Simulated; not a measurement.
**CmAu, relaxed from a CuAu-type start to space group Pm-3m (read at 0.02 Å)**

Level of theory: DFT, PBE+U (U_eff = 4 eV on Cm 5f), scalar-relativistic, collinear spin; plane waves to 420 eV with PAW datasets, Γ-centred 8×8×4 mesh, 0.05 eV Gaussian smearing; PAW files: the program's generated set soft_2.

```cif
data_structure
_symmetry_space_group_name_H-M 'P 1'
_symmetry_Int_Tables_number 1
_cell_length_a 3.6835
_cell_length_b 5.2094
_cell_length_c 7.3673
_cell_angle_alpha 44.999
_cell_angle_beta 90.000
_cell_angle_gamma 90.000
_cell_volume 99.96
loop_
_atom_site_label
_atom_site_type_symbol
_atom_site_fract_x
_atom_site_fract_y
_atom_site_fract_z
_atom_site_occupancy
Cm1 Cm 0.00000 0.00000 0.00000 1
Au1 Au 0.50000 0.50000 0.00000 1
Cm2 Cm 0.00000 0.00000 0.50000 1
Au2 Au 0.50000 0.50000 0.50000 1
```

The start was a prototype's sites filled with these elements, not a measured cell.

Magnetic state: antiferromagnetic, site spin moments Cm 7.03, -7.03 μB.

Q: Which orbitals carry the states at the Fermi level, and how many states are there?

A: Within 0.1 eV of it: Cm 6d 75 %, Au 5d 9 % (shares among the projected shells; no valence p shell of Cm is among them; no valence p shell of Au is among them). The density of states at the Fermi level is about 2.1 states/eV per cell, averaged over 0.3 eV.

Density of states (tetrahedra, averaged over 0.5 eV; states/eV per cell of 4 atoms; energy in eV from the Fermi level; projections on Löwdin-orthogonalised atomic orbitals, summed over sites):

| E | total | Cm 5f up | Cm 5f down | Au 5d up | Au 5d down | Cm 6d up |
| --- | --- | --- | --- | --- | --- | --- |
| -6.60 | 0.5 | 0.0 | 0.0 | 0.0 | 0.0 | 0.0 |
| -6.10 | 24.7 | 11.0 | 11.0 | 0.9 | 0.9 | 0.1 |
| -5.60 | 6.6 | 2.0 | 2.0 | 0.6 | 0.6 | 0.2 |
| -5.10 | 10.6 | 0.4 | 0.4 | 3.8 | 3.8 | 0.6 |
| -4.60 | 19.3 | 0.4 | 0.4 | 8.5 | 8.5 | 0.5 |
| -4.10 | 8.4 | 0.2 | 0.2 | 3.6 | 3.6 | 0.2 |
| -3.60 | 2.4 | 0.0 | 0.0 | 0.7 | 0.7 | 0.2 |
| -3.10 | 2.9 | 0.0 | 0.0 | 0.6 | 0.6 | 0.4 |
| -2.60 | 0.4 | 0.0 | 0.0 | 0.0 | 0.0 | 0.1 |
| -2.10 | 0.5 | 0.0 | 0.0 | 0.0 | 0.0 | 0.1 |
| -1.60 | 1.1 | 0.0 | 0.0 | 0.1 | 0.1 | 0.3 |
| -1.10 | 2.2 | 0.0 | 0.0 | 0.1 | 0.1 | 0.7 |
| -0.60 | 2.8 | 0.0 | 0.0 | 0.1 | 0.1 | 0.8 |
| -0.10 | 2.1 | 0.0 | 0.0 | 0.1 | 0.1 | 0.7 |
| 0.40 | 3.2 | 0.1 | 0.1 | 0.1 | 0.1 | 1.2 |
| 0.90 | 4.5 | 0.1 | 0.1 | 0.1 | 0.1 | 1.7 |
| 1.40 | 4.5 | 0.6 | 0.6 | 0.1 | 0.1 | 1.2 |
| 1.90 | 13.9 | 5.4 | 5.4 | 0.1 | 0.1 | 1.1 |
| 2.40 | 15.6 | 6.5 | 6.5 | 0.1 | 0.1 | 1.0 |
| 2.90 | 4.3 | 0.7 | 0.7 | 0.1 | 0.1 | 1.1 |
| 3.40 | 2.7 | 0.2 | 0.2 | 0.1 | 0.1 | 0.8 |
| 3.90 | 3.0 | 0.1 | 0.1 | 0.1 | 0.1 | 1.0 |

No spin–orbit coupling, a notable omission for heavy elements. The run wasn't fully tested for a lower electronic state. Site moments are of spin, integrated over atomic spheres.

The run behind this (4 atoms in its input, 2 SCF iterations) needed 3.2 min (wall time) on 2 threads (processor not recorded). The program was a development build.
